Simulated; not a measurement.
An input:

Input:
```yaml
crystal:
  lattice:
    - [3.9753514849, 0.0, 0.0]
    - [0.0, 3.9753514849, 0.0]
    - [0.0, 0.0, 4.1073553955]
  atoms:
    - { symbol: Nb, position: [0.5, 0.5, 0.4523680584] }
    - { symbol: K, position: [0.0, 0.0, 0.9352363095] }
    - { symbol: O, position: [0.5, 0.5, 0.9016076819] }
    - { symbol: O, position: [0.5, 0.0, 0.4083939751] }
    - { symbol: O, position: [0.0, 0.5, 0.4083939751] }
kpoints:
  mp_grid: { grid: [6, 6, 6] }
hamiltonian:
  xc: r2scan
  pseudopotentials: { kind: paw }
scf:
  occupations: { method: fixed }
output:
  optics: { e_range: [0.0, 15.0], de: 0.05, sigma: 0.1, bands: { spectra_wanted_up_to: 12 eV } }
```

Problem. How many symmetry operations and irreducible k-points will the run report?

Solution. 8 operations, 40 of 216 k-points.

Problem. With a cutoff of 500 eV, how many plane waves at Γ?

Solution. 1655.

It took around 120 core-seconds (rough) on shared server cores.

Space group P4mm. This is a known high-temperature phase of the composition, computed here at zero pressure and temperature. The r²SCAN relaxation kept the symmetry of its start. At this level the phase is dynamically unstable (imaginary phonons). The run is not spin-polarised. Spin–orbit coupling is left out wherever it is not named.

Potentials: the later of the program's two PAW sets.

The program is a plane-wave DFT code.
